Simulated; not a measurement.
This cell of HfSiO$_{4}$ (zircon type, space group I4_1/amd before its atoms were displaced) is off equilibrium:

```xyz
12
Lattice="-3.3227 3.3227 3.0071 3.3227 -3.3227 3.0071 3.3227 3.3227 -3.0071" Properties=species:S:1:pos:R:3 pbc="T T T"
O      3.3227     2.1656    -1.0480
O      3.3227     1.2910     2.6335
O      3.3227    -1.2910     2.6335
O      0.0000     1.1571     1.9590
O      1.2910     0.0000     4.1370
O      4.4798     0.0000     0.4555
O      2.1656     0.0000     0.4555
O      2.0317     3.3227     1.1299
Si     0.0000     0.0000     2.9071
Si     3.3227     0.0000     1.4035
Hf     0.0000     3.3227     1.5046
Hf     0.0000     0.0000     0.0011
```

Calculation: PBE (plane waves to 420 eV, PAW, scalar-relativistic). k mesh 6×6×6 (Γ-centred), Fermi-Dirac smearing 0.05 eV. Compression counts positive. HfSiO4 is run without spin polarisation. HfSiO4 was relaxed with its symmetry unable to fall. Relaxed HfSiO4 has the space group of a phase filed in the COD or a table of measured cells, and wasn't matched to it further. Spin-orbit coupling is left out, though Hf is heavy.

### Question
Predict the force on every atom, in eV/Å.

### Answer
| atom | Fx | Fy | Fz |
|---|---|---|---|
| O1 | 0.000 | -5.271 | -3.281 |
| O2 | 0.000 | -2.474 | -1.430 |
| O3 | 0.000 | 2.474 | -1.430 |
| O4 | 0.000 | 5.271 | -3.281 |
| O5 | -2.474 | 0.000 | -1.430 |
| O6 | 5.271 | 0.000 | -3.281 |
| O7 | -5.271 | 0.000 | -3.281 |
| O8 | 2.474 | 0.000 | -1.430 |
| Si9 | 0.000 | 0.000 | 10.028 |
| Si10 | 0.000 | 0.000 | 10.028 |
| Hf11 | 0.000 | 0.000 | -0.606 |
| Hf12 | 0.000 | 0.000 | -0.606 |

### Question
Give the stress tensor in GPa and the pressure.

### Answer
```
   8.48     0.00     0.00
   0.00     8.48     0.00
   0.00     0.00     8.10
```
The pressure, a third of the trace, is 8.35 GPa.

(A displaced cell: forces are minus the slopes of the energy, force constants its curvatures, and phonons follow from these.)
